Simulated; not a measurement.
TlF:
```
TlF
1.0
    5.88742     0.00000     0.00000
    0.00000     5.27815     0.00000
    0.00000     0.00000     4.92023
Tl F
4 4
Direct
  0.26584   0.51605   0.25000
  0.73416   0.48395   0.75000
  0.26584   0.98395   0.75000
  0.73416   0.01605   0.25000
  0.85994   0.56861   0.25000
  0.14006   0.43139   0.75000
  0.85994   0.93139   0.75000
  0.14006   0.06861   0.25000
```

x, y and z are the axes in which the lattice vectors are written.

Give the high-frequency dielectric tensor and the Born effective charge tensors of the independent atoms from DFPT, DFT-LDA with PAW potentials.


ε∞:
```
4.98  0.00  0.00
0.00  5.19  0.00
0.00  0.00  5.40
```
Z* of atom 1 (Tl), rows: field, columns: displacement, in e:
```
2.14  0.24  0.00
0.18  1.81  0.00
0.00  0.00  1.89
```
Z* of atom 5 (F), rows: field, columns: displacement, in e:
```
-2.14   0.21   0.00
 0.24  -1.81   0.00
 0.00   0.00  -1.89
```

Space group Pbcm. The workflow started from a Materials Project entry (that database holds measured and hypothetical structures alike); the Crystallography Open Database files this formula in space group No. 57, but the cells were not matched. Its standing as an ambient phase is unchecked. Symmetry was held in the LDA relaxation; whether a distortion lowers the energy is not shown. A crystal of weakly bound chains computed without a dispersion correction: the cell and the soft elastic constants depend strongly on that. Scalar-relativistic: spin–orbit coupling is off unless named, which matters more the heavier the elements.

Potentials: the earlier of the program's two PAW sets. The files were generated under PBE; for other functionals the program regenerates the frozen cores, and for LDA and PBEsol the local potential too.
